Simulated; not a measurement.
An input:

Input:
```yaml
crystal:
  lattice:
    - [4.9221820287, 0.0, 0.0]
    - [-2.4610910143, 4.2627346789, 0.0]
    - [0.0, 0.0, 3.0839142881]
  atoms:
    - { symbol: Zr, position: [0.0, 0.0, 0.5] }
    - { symbol: Zr, position: [0.3333333333, 0.6666666667, 0.0] }
    - { symbol: Zr, position: [0.6666666667, 0.3333333333, 0.0] }
kpoints:
  mp_grid: { grid: [10, 10, 13] }
  band_path:
    path:
      - [[0.0, 0.0, 0.0], [0.5, 0.0, 0.0], [0.3333333333, 0.3333333333, 0.0], [0.0, 0.0, 0.0], [0.0, 0.0, 0.5], [0.5, 0.0, 0.5], [0.3333333333, 0.3333333333, 0.5], [0.0, 0.0, 0.5]]  # Γ-M-K-Γ-A-L-H-A
      - [[0.5, 0.0, 0.5], [0.5, 0.0, 0.0]]  # L-M
      - [[0.3333333333, 0.3333333333, 0.5], [0.3333333333, 0.3333333333, 0.0]]  # H-K
    npoints: 12
basis: { xc_grid: 2 }
hamiltonian:
  xc: lda
  pseudopotentials: { paw: { folder: ./paw }, kind: paw }
scf:
  n_extra_bands: 8
  convergence: { dr2_threshold: 0.0000000001 }
  occupations: { method: gaussian, width: 0.1 }
checkpoint: { write: metal.run }
output:
  forces: true
  stress: true
  eigenvalues: true
  cutoff_correction: 700 eV
  dos:
    e_range: [-15.0, 12.0]
    de: 0.05
    nscf_kmesh: { grid: [15, 15, 20] }
    projected: { site_lists: { cell: [Zr] } }
```

Question: How many symmetry operations and irreducible k-points will the run report?

Answer: 24 operations, 98 of 1300 k-points.

Question: With a cutoff of 420 eV, how many plane waves at Γ?

Answer: 1253.

It took very roughly 30 core-seconds on shared server cores.

Space group P6/mmm. This is a known high-pressure phase of the composition, computed here at zero pressure and temperature. The cell was relaxed with LDA under the symmetry of its start; whether a distortion lowers the energy is not shown. No spin polarisation was allowed.

Potentials: the earlier of the program's two PAW sets. The files were generated under PBE; for other functionals the program regenerates the frozen cores, and for LDA and PBEsol the local potential too.

The program is a plane-wave DFT code.
